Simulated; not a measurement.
Al₂W₃ and its competing phases

The calculation used DFT PBE, scalar-relativistic, plane waves, PAW. All cells share a 420 eV cutoff and Γ-centred k meshes spaced about 0.3 Å⁻¹ or finer (0.25 for metals, 2π included). No spin polarisation.

The zero of energy is the elements' standard structures at the same level; no fitted shifts are applied.

All energies are static (0 K, no zero-point motion). These runs have no spin–orbit coupling, which can matter for W.

The competitors are the elements and 4 reference phases of this chemical system (from databases or known types: Al12W, Al2W, Al4W, Al5W), relaxed at the same level; other known phases may be missing.


Space group I4/mmm (No. 139). a = 3.217 Å, b = 3.217 Å, c = 15.128 Å, α = 90.00°, β = 90.00°, γ = 90.00°
| atom | site | symmetry | x | y | z |
| --- | --- | --- | --- | --- | --- |
| Al | 4e | 4mm | 0.0000 | 0.0000 | 0.2004 |
| W | 2a | 4/mmm | 0.0000 | 0.0000 | 0.0000 |
| W | 4e | 4mm | 0.0000 | 0.0000 | 0.3990 |

Question: Where does it stand against these competitors?

Answer: Not stable. Its formation energy is -0.003 eV/atom. The lowest competing mixture at this composition is this:

```tsv
phase	space group	source	share of atoms	ΔE_f (eV/atom)
W	-	element	0.5200	0.000
Al5W	P6_322 (No. 182)	Materials Project	0.4800	-0.154
```

The mixture lies at -0.074 eV/atom, and the candidate lies 71 meV/atom above it. It is metastable at best. Phonons aren't part of this comparison.
